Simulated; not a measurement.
Relaxed FeCo (CsCl type):

```xyz
2
Lattice="2.8450 0.0000 0.0000 0.0000 2.8450 0.0000 0.0000 0.0000 2.8450" Properties=species:S:1:pos:R:3 pbc="T T T"
Fe     0.0000     0.0000     0.0000
Co     1.4225     1.4225     1.4225
```

Scan: atom 1 (Fe, nearest neighbour Co at 2.464 Å; its periodic images, 2.8 Å or more away, move with it) is displaced towards the nearest neighbour, direction (-0.577, -0.577, -0.577) in Cartesian axes, by s. The other atoms stay.

These are PBE (plane waves to 420 eV, PAW, scalar-relativistic) values and carry that method's errors. k mesh 13×13×13 (Γ-centred), Fermi-Dirac smearing 0.05 eV. Energies are smeared free energies. Left out: 4 of 11 points, with atoms too close for the PAW data. With partly filled bands, energies and forces of such displacements shift with the k mesh and the smearing. FeCo was relaxed with its symmetry unable to fall. Relaxed FeCo ends ferromagnetic. The PAW data are the program's earlier set. The magnetic order is the one the run started from; other orders were not tried. ΔE is measured from the undisplaced structure.

Q: Estimate the ΔE (meV/cell) and moment (μB/cell) for s (Å) = -0.444, -0.296, -0.148, 0.148, 0.296, 0.444.

A: 
```csv
s (Å),ΔE (meV/cell),moment (μB/cell)
-0.444,805,4.26
-0.296,309,4.36
-0.148,71,4.48
0.148,71,4.48
0.296,309,4.36
0.444,805,4.26
```

(A displaced cell: forces are minus the slopes of the energy, force constants its curvatures, and phonons follow from these.)
